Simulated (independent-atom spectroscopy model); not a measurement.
Simulated ion backscattering from a thin film (Rutherford cross sections with L'Ecuyer screening, mean atomic weights, no energy loss or resonances); ideal resolution, and atoms about as light as the ion give no peak. Conditions: 2 MeV ⁴He ions, scattering angle 120°.

Q: Which composition gives this spectrum?

| energy (keV) | relative intensity |
| --- | --- |
| 1753 | 70.3 |
| 1888 | 100.0 |

In this model the signal per atom, relative to the largest, is 0.234 for the peak at 1753, 1.00 for the peak at 1888.

A. Zr₃Bi
B. Zr₅Bi₃
C. ZrBi₂
D. ZrBi

A: A. Assignments: 1753 Zr, 1888 Bi. Intensity over signal per atom gives Zr 70.3/0.234 ≈ 300, Bi 100.0/1.00 ≈ 100, in the ratio 3 : 1.
